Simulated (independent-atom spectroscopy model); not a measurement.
**Angle-resolved photoemission from 14 nm ZrO₂ on SiO₂**

Model calculation of the angle-resolved photoelectron peak ratio of a uniform film on a substrate, with effective attenuation lengths from TPP-2M inelastic mean free paths (nominal band gaps) corrected for elastic scattering by the single-scattering albedo, Dirac-Hartree-Slater cross sections, magic-angle geometry in the dipole approximation. Angles are from the surface normal. Film ZrO₂ (5.21 g/cm³) on SiO₂ (2.2 g/cm³), photon energy 9251.7 eV, peaks Zr 2s (film) and Si 1s (substrate).

Attenuation lengths: 8.86 nm for the film peak in the film, 9.67 nm for the substrate peak in the film and 15.2 nm in the substrate.

The ratio is R = R∞·[1 − exp(−d/(L_f cos θ))]/exp(−d/(L_s cos θ)), with L_f and L_s the first two lengths and R∞ = 1.677 the ratio of the bulk signals, which holds the third.

| emission angle (°) | film/substrate ratio |
| --- | --- |
| 0 | 5.67 |
| 10 | 5.83 |
| 20 | 6.37 |
| 30 | 7.49 |
| 40 | 9.69 |
| 45 | 11.6 |
| 50 | 14.6 |
| 55 | 19.6 |
